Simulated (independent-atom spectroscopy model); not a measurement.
Model calculation of the refractive index n = 1 − δ + i β from Henke atomic scattering factors, independent atoms; the tables cover 30 eV to 30 keV.

The intended calculation: Li₂TeSe₃, density 4.448 g/cm³, photon energy 8047.8 eV.

Question: This was typed. What does the program do?

```yaml
formula: Li2TeSe3
density: 4.448   # g/cm3
photon_energy: 5   # eV
```

Answer: It refuses the input: photon energy outside the tables. The typed 5 eV is below 30 eV. The sound input gives δ = 1.187e-05 and β = 7.768e-07.
